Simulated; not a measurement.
Input file for the unnamed code:

Unnamed-code input:
```yaml
crystal:
  lattice:
    - [0.0, 2.6148591937, 2.6148591937]
    - [2.6148591937, 0.0, 2.6148591937]
    - [2.6148591937, 2.6148591937, 0.0]
  atoms:
    - { symbol: Mg, position: [0.0, 0.0, 0.0] }
    - { symbol: S, position: [0.5, 0.5, 0.5] }
kpoints:
  mp_grid: { grid: [9, 9, 9] }
  band_path:
    path:
      - [[0.0, 0.0, 0.0], [0.5, 0.0, 0.5], [0.625, 0.25, 0.625]]  # Γ-X-U
      - [[0.375, 0.375, 0.75], [0.0, 0.0, 0.0], [0.5, 0.5, 0.5], [0.5, 0.25, 0.75], [0.5, 0.0, 0.5]]  # K-Γ-L-W-X
      - [VBM, CBM]
    npoints: 18
basis: { xc_grid: 2 }
hamiltonian:
  xc: pbe
  pseudopotentials: { kind: paw }
scf:
  n_extra_bands: 8
  convergence: { dr2_threshold: 0.0000000001 }
  occupations: { method: fixed }
checkpoint: { write: static.run }
output:
  forces: true
  stress: true
  eigenvalues: true
  cutoff_correction: 700 eV
  dos:
    e_range: [-15.0, 12.0]
    de: 0.05
    nscf_kmesh: { grid: [14, 14, 14] }
    projected: { site_lists: { cell: [Mg, S] } }
```

Output (shortened):

```
Pseudopotentials: kind: paw
Pseudopotential: Mg, paw, valence charge 10
Pseudopotential: S, paw, valence charge 6
Functional definition: PBE
Crystal: 2 atoms, lattice volume = 35.758 Å³
Basis set: ecut = 420 eV, 725 PW (Γ), exchange–correlation on 50×50×50 points (8 copies of the dense FFT grid, shifted against one another)
Bands: 16, of which v1, the nominal top of the filled ones, is band 8 counted from 1 (7 counted from 0)
Symmetry: 48 space group operations
Space group: Fm-3m (ITA 225), of the structure as read, at distance tolerance 3.3e-5 Å
k-points: 35 of 729
Initial wavefunctions: pseudopotential atomic-orbital guess
Eigensolver: davidson
Functional: x = pbe(κ = 0.804, μ = 0.2195149727645171), c = pbe(β = 0.06672455060314922)
SCF iter   1: F=—  HF=-2828.749045 eV  |F-HF|=—  |Δ(HF+E_count)|=         —  Δρ=3.86e-4  dr2=3.93e-5  ethr=1.77e-3  ⟨swp⟩=5.7  Hψ=2699  notcnv=0  defer=197
all-band conjugate gradients solve this SCF's bands
preconditioner: auto → none
SCF iter   2: F=—  HF=-2828.748896 eV  |F-HF|=—  |Δ(HF+E_count)|=   1.49e-4  Δρ=3.09e-4  dr2=4.54e-5  ethr=2.46e-7  ⟨swp⟩=3.1  Hψ=1273  notcnv=0  defer=206
SCF iter   3: F=—  HF=-2828.748914 eV  |F-HF|=—  |Δ(HF+E_count)|=   1.76e-5  Δρ=1.39e-4  dr2=6.94e-6  ethr=2.46e-7  ⟨swp⟩=2.0  Hψ=605  notcnv=0  defer=199
SCF iter   4: F=—  HF=-2828.748914 eV  |F-HF|=—  |Δ(HF+E_count)|=   2.94e-7  Δρ=7.77e-5  dr2=3.17e-6  ethr=4.34e-8  ⟨swp⟩=1.3  Hψ=516  notcnv=0  defer=113
SCF iter   5: F=—  HF=-2828.748913 eV  |F-HF|=—  |Δ(HF+E_count)|=   1.13e-6  Δρ=3.49e-5  dr2=7.05e-7  ethr=1.98e-8  ⟨swp⟩=1.3  Hψ=507  notcnv=0  defer=92
SCF iter   6: F=—  HF=-2828.748912 eV  |F-HF|=—  |Δ(HF+E_count)|=   7.24e-7  Δρ=8.06e-6  dr2=3.82e-8  ethr=4.41e-9  ⟨swp⟩=2.0  Hψ=557  notcnv=0  defer=92
SCF iter   7: F=—  HF=-2828.748912 eV  |F-HF|=—  |Δ(HF+E_count)|=   1.12e-8  Δρ=2.11e-6  dr2=2.69e-9  ethr=2.39e-10  ⟨swp⟩=2.1  Hψ=579  notcnv=0  defer=92
SCF iter   8: F=-2828.748912 eV  HF=-2828.748912 eV  |F-HF|=4.14e-11  |Δ(HF+E_count)|=  8.30e-10  Δρ=3.08e-7  dr2=5.82e-11  ethr=1.00e-12  ⟨swp⟩=8.3  Hψ=3136  notcnv=0
SCF 1 converged in 8 iterations: F = -2828.748912 eV  dr2 = 5.82e-11
NSCF: frozen V_eff on 16 k-points
NSCF: frozen V_eff on 16 k-points
NSCF: frozen V_eff on 16 k-points
NSCF: frozen V_eff on 5 k-points
NSCF: frozen V_eff on 5 k-points
NSCF: frozen V_eff on 11 k-points
NSCF: frozen V_eff on 9 k-points
NSCF: frozen V_eff on 5 k-points
NSCF: frozen V_eff on 9 k-points
NSCF: frozen V_eff on 4 k-points
NSCF: frozen V_eff on 6 k-points
NSCF: frozen V_eff on 4 k-points
NSCF: frozen V_eff on 6 k-points
NSCF: frozen V_eff on 4 k-points
NSCF: frozen V_eff on 129 k-points
NSCF: frozen V_eff on 104 k-points
SCF converged after 8 iterations
Free energy (F): -2828.748912 eV
Harris-Foulkes:  -2828.748912 eV  (|F-HF|=4.14e-11)
Internal energy: -2828.748912 eV  (E = F + TS)
E sigma→0 (E₀):  -2828.748912 eV
Estimated correction to a cutoff of 700 eV: -0.000522 eV
Fermi energy:    6.214552 eV
--- Per-component energies (eV) ---
  E_band       = -334.528786
  E_kinetic    = 184.898011
  E_local      = -1673.491279  (includes V_loc(G=0)·N_el)
  E_nonlocal   = 123.390493
  E_hartree    = 595.613437
  E_xc         = -127.571199
  E_vxc        = -126.803880  (∫ρ·V_xc dr)
  E_paw        = -893.120898  (= ΣΔE_a)
  E_vpaw       = -33.748976  (= ΣTr[D̂ρ^β])
  E_aug_tail   = -0.000001  (compensation charges beyond the density's cutoff)
  E_ewald      = -1038.467474
  E_smearing   =  0.000000  (= −TS)
  E_closure    =  0.000000  (closes the sum)
  Σ components = -2828.748912   (vs F -2828.748912, Δ=0.00e0)
  [band-id]    e_kinetic+e_local+e_nonlocal+2·e_hartree+e_vxc+e_vpaw+e_augmentation_tail = -334.528759   (vs E_band -334.528786, Δ=2.74e-5)
--- Forces (eV/Å), atoms counted from 1 ---
  atom   1  Mg     0.00000000     0.00000000     0.00000000
  atom   2  S      0.00000000     0.00000000     0.00000000
  max |Σ_I F_I| component: 0.0 eV/Å
--- Stress (GPa, compression-positive) ---
        0.002417       0.000000       0.000000
        0.000000       0.002417       0.000000
        0.000000       0.000000       0.002417
  P = ⅓ Tr σ = 0.0024 GPa (0.024 kbar)
  The stress holds the Pulay correction. Without it, at fixed plane waves, as pw.x and ABINIT print it: P = -0.0016 GPa
  The stress includes an estimate of the error left by incomplete SCF convergence (largest component -0.0002 GPa).
--- Band table (eV; the first three rows and the last of 35) ---
  k-point 0: bands = ["-68.5374", "-35.2890", "-35.2890", "-35.2890", "-6.3659", "6.2146", "6.2146", "6.2146", "9.8183", "14.1402", "14.1402", "14.1402", "16.4578", "16.4578", "18.7160", "19.3358"]
  k-point 1: bands = ["-68.5374", "-35.2897", "-35.2891", "-35.2891", "-6.2482", "5.3590", "6.1359", "6.1359", "10.5026", "13.8513", "14.3485", "14.3485", "15.9143", "15.9143", "18.9027", "19.9216"]
  k-point 2: bands = ["-68.5373", "-35.2915", "-35.2894", "-35.2894", "-5.9223", "3.8274", "5.9528", "5.9528", "11.1178", "14.1444", "14.1576", "14.1576", "16.1200", "16.1200", "18.1920", "22.5035"]
  k-point 34: bands = ["-68.5370", "-35.2933", "-35.2925", "-35.2912", "-4.7301", "2.7472", "3.3085", "4.1474", "11.3406", "13.5653", "13.8540", "15.2623", "19.6928", "19.9524", "22.2521", "22.2956"]
  band table: 16 of 16 bands, residual norms ≤ 1.0e-3 eV
```

Cost: very roughly 4 core-seconds on shared cores.

Symmetry was held in the PBE relaxation.

Potentials: the later of the program's two PAW sets.

The unnamed code is a plane-wave DFT program.
